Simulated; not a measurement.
Li₂S:
```
CELL_PARAMETERS angstrom
      0.00000     2.85282     2.85282
      2.85282     0.00000     2.85282
      2.85282     2.85282     0.00000
ATOMIC_POSITIONS crystal
  Li 0.25000 0.25000 0.25000
  Li 0.75000 0.75000 0.75000
  S  0.00000 0.00000 0.00000
```

Relaxed with PBE. Special points in fractions of this cell's reciprocal vectors: Γ (0.000, 0.000, 0.000); X (0.500, 0.000, 0.500); U (0.625, 0.250, 0.625); K (0.375, 0.375, 0.750); L (0.500, 0.500, 0.500); W (0.500, 0.250, 0.750).

Q: List the band energies nearest the valence-band maximum at these points for PBE (plane waves, PAW).

A: In eV from the valence-band maximum; about four levels below and three above (degenerate sets whole), none deeper than 8.9 eV; points with the same levels are listed once.

```
k              below                  above
-  -----------------  ---------------------
Γ     0.00 0.00 0.00    4.25 6.22 6.22 6.22
X  -2.16 -1.41 -1.41  3.39 7.05 11.07 11.07
U  -2.06 -1.96 -1.14         4.59 8.00 9.45
L  -2.86 -0.50 -0.50         6.07 6.56 6.56
W  -1.82 -1.82 -1.74    5.47 7.27 8.84 8.84
```

Space group Fm-3m (anti-fluorite). The cell was relaxed with PBE under the symmetry of its start.

Potentials: the later of the program's two PAW sets.
